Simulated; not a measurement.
SrGa$_{4}$:
```yaml
crystal:
  lattice:
    - [-2.20000, 2.20000, 5.30784]
    - [2.20000, -2.20000, 5.30784]
    - [2.20000, 2.20000, -5.30784]
  atoms:
    - { symbol: Sr, position: [0.00000, 0.00000, 0.00000] }
    - { symbol: Ga, position: [0.38260, 0.38260, 0.00000] }
    - { symbol: Ga, position: [0.61740, 0.61740, 0.00000] }
    - { symbol: Ga, position: [0.75000, 0.25000, 0.50000] }
    - { symbol: Ga, position: [0.25000, 0.75000, 0.50000] }
```

Relaxed with PBEsol (plane waves, PAW). Indices refer to the conventional cell of I4/mmm, a = 4.400 Å, b = 4.400 Å, c = 10.616 Å, α = 90.00°, β = 90.00°, γ = 90.00°.

Simulate the powder diffraction pattern (Fe Kα, λ = 1.93735 Å; lines above 1 %) up to 2θ = 90°.

Simulated powder pattern, Fe Kα, λ = 1.93735 Å (kinematic, ideal powder, no thermal factors, no anomalous dispersion; the 30 strongest lines at most, above 1 %, up to 2θ = 90°):

| 2θ (°) | d (Å) | I/Imax (%) | hkl |
|---|---|---|---|
| 21.03 | 5.308 | 4.7 | (002) |
| 27.57 | 4.065 | 2.1 | (101) |
| 36.28 | 3.111 | 9.5 | (110) |
| 41.13 | 2.757 | 54 | (103) |
| 42.31 | 2.684 | 100 | (112) |
| 42.81 | 2.654 | 3.2 | (004) |
| 52.25 | 2.200 | 65 | (200) |
| 56.93 | 2.032 | 1.4 | (202) |
| 57.34 | 2.019 | 28 | (114) |
| 60.87 | 1.912 | 26 | (105) |
| 66.39 | 1.769 | 1.1 | (006) |
| 68.56 | 1.720 | 25 | (213) |
| 69.77 | 1.694 | 3.2 | (204) |
| 77.03 | 1.556 | 21 | (220) |
| 78.08 | 1.538 | 11 | (116) |
| 84.32 | 1.443 | 22 | (215) |
| 88.24 | 1.391 | 1.7 | (310) |
| 89.27 | 1.379 | 2.1 | (206) |

The workflow started from an entry of the Crystallography Open Database (COD). Its standing as an ambient phase is unchecked. The cell was relaxed with PBEsol under the symmetry of its start; its stability against distortions is not shown here. Axis ratios of metals converge slowly with the k-mesh, so a and c are less sure than the volume.

Potentials: the later of the program's two PAW sets.
